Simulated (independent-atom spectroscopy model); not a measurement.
X-ray reflectivity of BaTiO₃ / InP

Model calculation of the specular X-ray reflectivity by Parratt recursion with Névot-Croce roughness and Henke factors; no beam divergence or background; θ is the grazing angle of incidence, not 2θ. Photon energy 8047.8 eV; layers from the top.

```
 layer  density (g/cm³)  thickness (nm)  roughness of its top (nm)
BaTiO₃              5.7            12.1                        0.3
   InP             4.81       substrate                       0.14
```

(θ (°), log₁₀ R): (0.100, -0.03), (0.150, -0.05), (0.200, -0.07), (0.250, -0.12), (0.300, -0.27), (0.350, -0.66), (0.400, -1.09), (0.450, -1.56), (0.500, -1.89), (0.550, -2.00), (0.600, -2.08), (0.650, -2.21), (0.700, -2.42), (0.750, -2.67), (0.800, -2.88), (0.850, -2.95), (0.900, -2.95), (0.950, -2.98), (1.000, -3.08), (1.050, -3.25), (1.100, -3.46), (1.150, -3.61), (1.200, -3.63), (1.250, -3.60), (1.300, -3.60), (1.350, -3.68), (1.400, -3.83), (1.450, -4.03), (1.500, -4.17), (1.550, -4.18), (1.600, -4.13), (1.650, -4.11), (1.700, -4.16), (1.750, -4.29), (1.800, -4.49), (1.850, -4.65), (1.900, -4.67), (1.950, -4.59), (2.000, -4.55), (2.050, -4.58)

The reflectivity stays below one half from 0.35° on. Away from its ends the grid shows 3 minima deeper than 0.02 in log₁₀ R, and log₁₀ R is -4.6 at 2.05°.
